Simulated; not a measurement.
WC-type AcP

Computed with an electronic-structure code (plane waves, PAW, 600 eV cutoff): PBE, scalar-relativistic, no spin polarisation, Γ-centred 10×10×10 mesh, 0.05 eV Gaussian smearing. The datasets are the program's generated set soft_2.

```
Ac P
1.0
     4.27956    0.00000    0.00000
    -2.13978    3.70621    0.00000
     0.00000    0.00000    3.91164
Ac P
1 1
Cartesian
  0.0000 0.0000 0.0000
  2.1398 1.2354 1.9558
```

The start was a prototype's sites filled with these elements, not a measured cell.

The cell above was scaled in volume, and shape and atoms were relaxed at each volume within its symmetry. Energies are counted from the cell above.

The cell is relaxed to zero pressure at this level.

```csv
V (Å³/atom),ΔE (meV/atom),P (GPa)
29.32,18.9,3.7
29.78,?,?
30.40,2.3,1.2
31.02,0.0,0.0
31.64,2.2,-1.1
32.26,8.6,-2.1
33.19,25.1,-3.5
34.12,48.9,-4.7
```

(1) Fill in the withheld row.

(2) What do the points give for the equilibrium volume, the bulk modulus and its pressure derivative (third-order Birch–Murnaghan)?

Answers:

(1) ΔE (meV/atom): 9.8, P (GPa): 2.6.

(2) V0 = 31.02 Å³/atom, B0 = 59 GPa, B0′ = 4.0.

B0·V0 = 59.1 GPa × 31.02 Å³ = 11.44 eV/atom sets the scale: near the minimum ΔE ≈ ½ B0 V0 x², with x = V/V0 − 1, and a pressure of 0.6 GPa squeezes the volume by about 1 %. At the ends of the curve: x = −5.5 % predicts 17.2 meV/atom and the run gives 18.9; x = +10.0 % predicts 57.3 meV/atom and the run gives 48.9. The lopsidedness is anharmonic: atoms resist being pushed together more than being pulled apart.

These numbers lack spin–orbit coupling. The run is a metal.

Wall-clock times with 2 atoms in the input, where recorded: PBE fixed-volume relaxation (7 runs), 94 s to 1.7 min each; PBE single point, 1.7 min. They ran on 2 threads (processor not recorded). The times give a sense of scale, and aren't a controlled comparison. The program was a development build.
